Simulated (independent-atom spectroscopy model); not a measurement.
# X-ray reflectivity of LiF / Si

Calculated: specular X-ray reflectivity by Parratt recursion with Névot-Croce roughness and Henke factors; no beam divergence or background; θ is the grazing angle of incidence, not 2θ. Photon energy 8047.8 eV; layers from the top.

| layer | density (g/cm³) | thickness (nm) | roughness of its top (nm) |
| --- | --- | --- | --- |
| LiF | 2.48 | 1.75 | 0.32 |
| Si | 2.33 | substrate | 0.58 |

(θ (°), log₁₀ R): (0.100, -0.01), (0.150, -0.01), (0.200, -0.03), (0.250, -0.84), (0.300, -1.40), (0.350, -1.78), (0.400, -2.07), (0.450, -2.32), (0.500, -2.53), (0.550, -2.72), (0.600, -2.89), (0.650, -3.05), (0.700, -3.19), (0.750, -3.33), (0.800, -3.46), (0.850, -3.58), (0.900, -3.69), (0.950, -3.80), (1.000, -3.90), (1.050, -4.00), (1.100, -4.09), (1.150, -4.19), (1.200, -4.27), (1.250, -4.36), (1.300, -4.44), (1.350, -4.52), (1.400, -4.60), (1.450, -4.67), (1.500, -4.74), (1.550, -4.81), (1.600, -4.88), (1.650, -4.95), (1.700, -5.02), (1.750, -5.08), (1.800, -5.14), (1.850, -5.21), (1.900, -5.27), (1.950, -5.33), (2.000, -5.39), (2.050, -5.45), (2.100, -5.51), (2.150, -5.57), (2.200, -5.63), (2.250, -5.69), (2.300, -5.75), (2.350, -5.80), (2.400, -5.86), (2.450, -5.92), (2.500, -5.97), (2.550, -6.03)

The reflectivity stays below one half from 0.25° on. Away from its ends the grid shows no minima deeper than 0.02 in log₁₀ R, and log₁₀ R is -6.0 at 2.55°.
